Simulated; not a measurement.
Each is relaxed and computed with DFT-PBE with PAW potentials. Which is the only one with a gap?
A. Y2Si, P-62m (Y on 3f, Y on 3g, Si on 1b, Si on 2c)
B. TaSi2, P6_222 (Ta on 3d, Si on 6j)
C. WC, P2_13 (W on 4a, C on 4a)
D. SiC, 6H polytype

D, SiC, 6H polytype. SiC: gap 2.02 eV (indirect); Y2Si: metal; WC: metal; TaSi2: metal. Constructed cells (a structure type filled with these elements, in neither database checked): Y2Si, P-62m (Y on 3f, Y on 3g, Si on 1b, Si on 2c); WC, P2_13 (W on 4a, C on 4a). Not the usual ambient phase: WC, P2_13 (W on 4a, C on 4a). All cells were relaxed under the symmetry of their starts (and spin orders); stability against distortions was not tested throughout. Rows with no word on spin ran without spin polarisation. Scalar-relativistic: spin–orbit coupling is off unless named, which matters more the heavier the elements.

Potentials: the later of the program's two PAW sets.
